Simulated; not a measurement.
In PBE in a plane-wave PAW code, HfSiO4 in the tetragonal phase (I4_1/amd; Hf on 4a, Si on 4b, O on 16h) relaxes to a = 6.647 Å, c = 6.015 Å. Si has 4 nearest neighbours from 1.64 Å (tetrahedral). Its formation energy from the elements is -3.12 eV/atom, with no fitted shifts.

The Kohn–Sham gap is 5.31 eV (indirect).

Symmetry was held in the PBE relaxation. The run is not spin-polarised. The references are the lowest solids computed at this level, not always the standard phases (solids in place of the gases). Scalar-relativistic: spin–orbit coupling is off unless named, which matters more the heavier the elements.

Potentials: the earlier of the program's two PAW sets.
